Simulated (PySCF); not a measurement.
## F3OV (SMILES [O]=[V]([F])([F])[F]): values from several kinds of calculation

| quantity | value | level | conditions |
|---|---|---|---|
| dipole moment | 0.36 D | PBE/def2-TZVP, PySCF | [1] |
| dipole moment | 0.24 D | PBE0/def2-TZVP, PySCF | [1] |
| highest occupied level | -9.61 eV | PBE/def2-TZVP, PySCF | [1] |
| highest occupied level | -11.51 eV | PBE0/def2-TZVP, PySCF | [1] |
| mean static polarisability | 33.3 bohr³ | PBE/def2-TZVP, PySCF | [1] |
| mean static polarisability | 31.7 bohr³ | PBE0/def2-TZVP, PySCF | [1] |
| orbital gap | 4.85 eV | PBE/def2-TZVP, PySCF | [1] |
| orbital gap | 7.56 eV | PBE0/def2-TZVP, PySCF | [1] |

[1] gas phase, geometry ωB97X-D3(BJ)/def2-SVP.

Levels differ between rows, so values are not all on one footing.
